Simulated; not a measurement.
NbPO₅ in space group P4/nmm (No. 129; Nb on 2c, P on 2b, O on 8i, O on 2c) at seven volumes, the unnamed program at the PBEsol level (PAW), shape and atoms relaxed at each. One row is withheld. The 5×5×7 k-mesh misses the conduction-band minimum at M, which matters beside the small changes in the gap: at 12.095 Å³/atom the band path gives 3.28 eV.

| V (Å³/atom) | P (GPa) | gap on the k-mesh (eV) |
|---|---|---|
| 11.006 | 14.32 | 3.36 |
| 11.369 | 8.29 | 3.36 |
| 11.732 | 3.51 | 3.33 |
| 12.095 | 0.00 | 3.31 |
| 12.458 | -2.30 | 3.30 |
| 12.820 | ? | ? |
| 13.183 | -3.80 | 3.35 |

### Question
Fit the shown pressures and predict the withheld one.

### Answer
P = (3/2)B₀(x^(7/2) − x^(5/2))[1 + (3/4)(B′ − 4)(x − 1)] with x = (V₀/V)^(2/3). Least squares on the six rows gives V₀ = 12.110 Å³/atom, B₀ = 87.0 GPa, B′ = 12.90. At V = 12.820, x = 0.9627 and P = -3.32 GPa. The run itself gave -3.49 GPa.

### Question
Do the same for the gap.

### Answer
A parabola in y = ln(V/V₀) gives E_g = 3.31 + (-0.1)y + (5)y² eV; at y = 0.0570 the fit with unrounded coefficients gives 3.33 eV. The run gave 3.32 eV.

The first step of the workflow began from a Materials Project structure, measured or hypothetical; the Crystallography Open Database files this formula in space group No. 129, but the cells were not matched. Its standing as an ambient phase is unchecked. Symmetry was held in the PBEsol relaxation; its stability against distortions is not shown here. No spin polarisation was allowed. Scalar-relativistic: spin–orbit coupling is off unless named, which matters more the heavier the elements.

Potentials: the later of the program's two PAW sets.
